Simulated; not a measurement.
input.yaml:

```yaml
crystal:
  lattice:
    - [0.0, 3.2304273666, 3.2304273666]
    - [3.2304273666, 0.0, 3.2304273666]
    - [3.2304273666, 3.2304273666, 0.0]
  atoms:
    - { symbol: Ac, position: [0.5, 0.5, 0.5] }
    - { symbol: Se, position: [0.0, 0.0, 0.0] }
basis:
  ecutwfc: 600
  ecutrho_ratio: 5
kpoints:
  mp_grid: { grid: [10, 10, 10] }
hamiltonian:
  xc: r2scan
scf:
  occupations: { method: gaussian, width: 0.05 }
output:
  forces: true
  stress: true
  eigenvalues: true
```

Launched as:
```sh
dft run input.yaml --threads 2 --pin off --max-ram 3072MiB --backend cpu --events-out ev --progress --plain --runs-dir out
```

The structure was built from a prototype; whether the compound forms in it isn't claimed.

What the program printed, in part:

```
Pseudopotentials: kind: paw
Pseudopotential: Ac, paw, valence charge 21, recommended cutoff 590 eV (normal), Ac.paw
Pseudopotential: Se, paw, valence charge 16, recommended cutoff 500 eV (meta_gga), Se.paw
Crystal: 2 atoms, lattice volume = 67.423 Å³
Basis set: ecut = 600 eV, 2229 PW (Γ), exchange–correlation on 180×180×180 points (64 copies of the dense FFT grid, shifted against one another)
Bands: 23, of which v1, the nominal top of the filled ones, is band 19 counted from 1 (18 counted from 0)
Symmetry: 48 space group operations
Space group: Fm-3m (ITA 225), of the structure as read, at distance tolerance 4.1e-5 Å
k-points: 47 of 1000
Initial density: superposition of atomic densities (chi_scale 0.1, normalization cell, long waves kept (reshape's long-wave potential 0.00 eV rms))
Initial wavefunctions: pseudopotential atomic-orbital guess
Functional: x = r2scan, c = r2scan; τ floored in thin density (d = 2e-4 eV/Å³)
```

SCF trace (energy estimate counted from the last row):
```tsv
iteration	ΔE (eV)	density residual (eV)
1	-1.618	4.90e0
2	-0.556	1.38e0
3	-0.022	3.09e-2
4	-8.5e-05	1.49e-3
5	-2.0e-06	1.04e-4
6	-5.0e-06	4.12e-6
7	0.000	6.07e-8
8	0.000	2.65e-9
```

```
SCF 1 converged in 8 iterations: F = -21525.071395 eV  dr2 = 2.65e-9
SCF converged after 8 iterations
Free energy (F): -21525.071395 eV
E sigma→0 (E₀):  -21525.071051 eV
Entropy (-TS):   -0.000688 eV (-0.344 meV/atom)
Fermi energy:    12.762168 eV
--- Forces (eV/Å), atoms counted from 1 ---
  atom   1  Ac     0.00000000     0.00000000     0.00000000
  atom   2  Se     0.00000000     0.00000000     0.00000000
--- Stress (GPa, compression-positive) ---
       -3.915271       0.000000       0.000000
        0.000000      -3.915271       0.000000
        0.000000       0.000000      -3.915271
  P = ⅓ Tr σ = -3.9153 GPa (-39.153 kbar)
--- Band table (eV; the first three rows and the last of 47) ---
  k-point 0: bands = ["-64.5963", "-64.5963", "-64.5920", "-64.5920", "-64.5920", "-36.9866", "-36.9866", "-36.9798", "-36.9798", "-36.9798", "-24.7873", "-3.9856", "-3.9856", "-3.9856", "-2.2150", "9.0292", "9.0292", "9.0292", "12.4162", "12.9135", "12.9135", "12.9135", "13.9608"]
  k-point 1: bands = ["-64.5963", "-64.5963", "-64.5920", "-64.5920", "-64.5920", "-36.9866", "-36.9866", "-36.9798", "-36.9798", "-36.9798", "-24.7854", "-4.1220", "-3.9886", "-3.9886", "-2.0537", "8.6654", "8.8783", "8.8783", "12.7777", "13.0141", "13.0559", "13.0559", "14.2621"]
  k-point 2: bands = ["-64.5963", "-64.5963", "-64.5920", "-64.5920", "-64.5920", "-36.9866", "-36.9866", "-36.9798", "-36.9798", "-36.9798", "-24.7807", "-4.4060", "-3.9962", "-3.9962", "-1.7025", "7.9550", "8.5392", "8.5392", "12.8583", "13.4602", "13.4602", "14.0940", "15.0405"]
  k-point 46: bands = ["-64.5963", "-64.5963", "-64.5920", "-64.5920", "-64.5920", "-36.9867", "-36.9866", "-36.9798", "-36.9798", "-36.9797", "-24.7621", "-4.3572", "-4.3369", "-4.2552", "-1.6396", "7.8132", "8.5123", "8.5967", "12.5761", "13.9772", "15.4334", "15.8171", "16.6924"]
```

In short (r²SCAN): pressure -3.9 GPa, gap on the mesh zero (metallic).

Run time: 17 s on 2 threads of Arm Neoverse N1, on a shared host, peak memory 0.96 GiB.

These numbers lack spin–orbit coupling. The cell is a metal with an odd number of electrons, and spin polarisation wasn't tried.
